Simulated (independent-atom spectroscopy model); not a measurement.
## X-ray reflectivity of Nb₂O₅ / Rh / WS₂ / GaAs / InP

Calculated: specular X-ray reflectivity by Parratt recursion with Névot-Croce roughness and Henke factors; no beam divergence or background; θ is the grazing angle of incidence, not 2θ. Photon energy 17479.3 eV; layers from the top.

| layer | density (g/cm³) | thickness (nm) | roughness of its top (nm) |
| --- | --- | --- | --- |
| Nb₂O₅ | 4.06 | 5.17 | 0.96 |
| Rh | 10.64 | 13.8 | 0.72 |
| WS₂ | 6.5 | 3.83 | 0.96 |
| GaAs | 5.06 | 15.8 | 0.14 |
| InP | 4.81 | substrate | 0.47 |

(θ (°), log₁₀ R): (0.060, 0.00), (0.070, -0.01), (0.080, -0.01), (0.090, -0.01), (0.100, -0.01), (0.110, -0.01), (0.120, -0.01), (0.130, -0.02), (0.140, -0.02), (0.150, -0.02), (0.160, -0.03), (0.170, -0.04), (0.180, -0.07), (0.190, -0.12), (0.200, -0.22), (0.210, -0.45), (0.220, -0.84), (0.230, -1.41), (0.240, -2.28), (0.250, -3.27), (0.260, -2.30), (0.270, -1.97), (0.280, -1.86), (0.290, -1.86), (0.300, -1.92), (0.310, -1.99), (0.320, -2.06), (0.330, -2.18), (0.340, -2.35), (0.350, -2.58), (0.360, -2.75), (0.370, -2.75), (0.380, -2.69), (0.390, -2.65), (0.400, -2.62), (0.410, -2.58), (0.420, -2.55), (0.430, -2.58), (0.440, -2.68), (0.450, -2.87)

The reflectivity stays below one half from 0.21° on. Away from its ends the grid shows 2 minima deeper than 0.02 in log₁₀ R, and log₁₀ R is -2.9 at 0.45°.
